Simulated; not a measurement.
PbI2:
```
PbI2
1.0
    4.46581     0.00000     0.00000
   -2.23291     3.86751     0.00000
    0.00000     0.00000    20.42787
Pb I
3 6
Cartesian
  0.00000   0.00000  13.61843
  0.00000   2.57834   6.80003
  0.00000   2.57834   0.00906
  2.23291   1.28917   8.66420
  2.23291   1.28917   1.87506
  0.00000   2.57834  11.75363
  0.00000   0.00000  18.57256
  0.00000   0.00000   4.93478
  2.23291   1.28917  15.48355
```

Relaxed with LDA. Special points in fractions of this cell's reciprocal vectors: Γ (0.000, 0.000, 0.000); M (0.500, 0.000, 0.000); K (0.333, 0.333, 0.000); A (0.000, 0.000, 0.500); L (0.500, 0.000, 0.500); H (0.333, 0.333, 0.500).

**Question.** List the band energies nearest the valence-band maximum at these points for plane-wave PAW LDA.

**Answer.** In eV from the valence-band maximum; about four levels below and three above (degenerate sets whole), none deeper than 8.9 eV; points with the same levels are listed once.

```tsv
k	below	above
Γ	-0.95 -0.95 -0.94 -0.94 -0.19 -0.17	1.99 2.01 2.22
M	-0.97 -0.95 -0.88 -0.63	2.50 2.78 2.88
K	-1.20 -0.71 -0.53 -0.42	3.18 3.21 3.22
A	-0.90 -0.90 -0.61 -0.59 0.00	1.91 2.14 2.16
L	-1.06 -1.05 -0.87 -0.62	2.57 2.63 3.01
H	-0.95 -0.85 -0.47 -0.32	2.92 3.11 3.33
```

Space group P3m1. The first step of the workflow began from a Materials Project structure, measured or hypothetical; the Crystallography Open Database files this formula in space group No. 156, but the cells were not matched. It is not the phase usual at ambient conditions (space group No. 164). The cell was relaxed with LDA under the symmetry of its start; whether a distortion lowers the energy is not shown. A crystal of weakly bound layers computed without a dispersion correction: the cell and the soft elastic constants depend strongly on that. Scalar-relativistic: spin–orbit coupling is off unless named, which matters more the heavier the elements.

Potentials: the later of the program's two PAW sets.
